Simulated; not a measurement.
In the unnamed program at the PBE level (PAW), CaSn3 in the Cu3Au type structure (Pm-3m) relaxes to a = 4.776 Å. Ca has 12 nearest neighbours from 3.38 Å (cuboctahedral); Sn has 12 nearest neighbours from 3.38 Å (cuboctahedral). Its formation energy from the elements is -0.39 eV/atom, with no fitted shifts.

Electronic character: metallic (no gap).

The first step of the workflow began from a Materials Project structure, measured or hypothetical; the Crystallography Open Database files this formula in space group No. 221, but the cells were not matched. Whether it is the stable phase at ambient conditions was not checked. Symmetry was held in the PBE relaxation; whether a distortion lowers the energy is not shown. The references are the lowest solids computed at this level, not always the standard phases. Spin–orbit coupling is left out wherever it is not named.

Potentials: the later of the program's two PAW sets.
